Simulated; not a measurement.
How much do the gradients of KCoAu3C6N6 depend on the method?

Cell: an entry of the Crystallography Open Database (COD) whose atoms were relaxed with PBE, the cell held.

```xyz
17
Lattice="6.8280 0.0000 0.0000 -3.4140 5.9132 0.0000 0.0000 0.0000 7.8081" Properties=species:S:1:pos:R:3 pbc="T T T"
K     0.0000    3.9422    3.9040
Co    0.0000    0.0000    3.9040
C     4.5473    3.8676    1.6703
C     1.2049    2.0043    1.6703
C     4.4898    0.0413    1.6703
C     2.3382    0.0413    6.1377
C     2.2807    3.8676    6.1377
C     5.6231    2.0043    6.1377
Au    5.0742    2.9296    0.0000
Au    1.7538    2.9296    0.0000
Au    3.4140    0.0541    0.0000
N     4.2454    4.4502    2.6393
N     0.8513    1.4515    2.6393
N     5.1453    0.0115    2.6393
N     1.6827    0.0115    5.1688
N     2.5827    4.4502    5.1688
N     5.9767    1.4515    5.1688
```

Sites (sets of like atoms) are named by element and the number of their first atom in this list.

First run. Computed with an electronic-structure code: DFT, PBE, plane waves and PAW, scalar-relativistic, collinear spin, 420 eV cutoff, Γ-centred 5×5×4 k-points, Fermi–Dirac smearing 0.05 eV. Start moments as typed (μB): 2 on each Co, none on the rest.

```json
{"site": "K", "atom": "1", "V_zz (10²¹ V/m²)": "0.94", "η": "0.00", "m (μB)": "0.00"}
{"site": "Co", "atom": "2", "V_zz (10²¹ V/m²)": "12.57", "η": "0.00", "m (μB)": "2.53"}
{"site": "C", "atom": "3", "V_zz (10²¹ V/m²)": "-5.05", "η": "0.08", "m (μB)": "0.00"}
{"site": "Au", "atom": "9", "V_zz (10²¹ V/m²)": "-68.6", "η": "0.08", "m (μB)": "0.00"}
{"site": "N", "atom": "12", "V_zz (10²¹ V/m²)": "-5.56", "η": "0.08", "m (μB)": "0.02"}
```

Second run. The same atoms and settings, except that the functional is r2SCAN and the cutoff is 500 eV.

(1) What does the second run give?

Answers

(1) 

| site | atom | V_zz | η | change of V_zz | m (μB) |
| --- | --- | --- | --- | --- | --- |
| K | 1 | 1.06 | 0.00 | +0.12 | 0.00 |
| Co | 2 | 10.89 | 0.00 | -1.68 | 2.62 |
| C | 3 | -5.47 | 0.07 | -0.42 | 0.00 |
| Au | 9 | -80.2 | 0.07 | -11.54 | 0.00 |
| N | 12 | -5.97 | 0.05 | -0.41 | 0.02 |

The largest change of V_zz is on Au, from -68.6 to -80.2. In per cent, |V_zz| changes by +13 on K, -13 on Co, +8 on C, +17 on Au, +7 on N (all sites that start above 0.5).

All moments are parallel here, as the start or the cell imposes; many such compounds order antiparallel, where fields and spin densities carried over to other atoms largely cancel. The magnetic order is the one that the run reached from its start moments, not necessarily the measured one.
For the first run: Spin–orbit coupling is left out, which by the program's warning shifts gradients at and beside heavy atoms such as Au by some per cent, and by up to a factor of two. With these PAW files V_zz is typically within 2 to 3 % of all-electron values, but misses above 10 % occur on Co. With a gap of 0.4 eV on this mesh, small gradients can still move by 0.1 × 10²¹ V/m² or more as the k-mesh gets denser.
For the second run: The largest force is 0.9 eV/Å, so the atoms aren't at the calculated equilibrium and relaxing them would move these values. The program didn't check the stability of this electronic state in full, so a lower one may lie near. Spin–orbit coupling is left out, which by the program's warning shifts gradients at and beside heavy atoms such as Au by some per cent, and by up to a factor of two. With these PAW files V_zz is typically within 2 to 3 % of all-electron values, but misses above 10 % occur on Au, Co.

Run times: of two timed runs behind this (inputs of 17 atoms), the shorter took 7.2 min of wall time and the longer 10 min, on 2 threads of Intel Xeon at 2.5 GHz (Skylake/Cascade Lake). Launch command: `dft run input.yaml --threads 2 --pin off --max-ram 5120MiB --backend cpu --events-out ev --progress --plain --runs-dir out`. The hosts were shared, so the times are rough. The program was a development build.
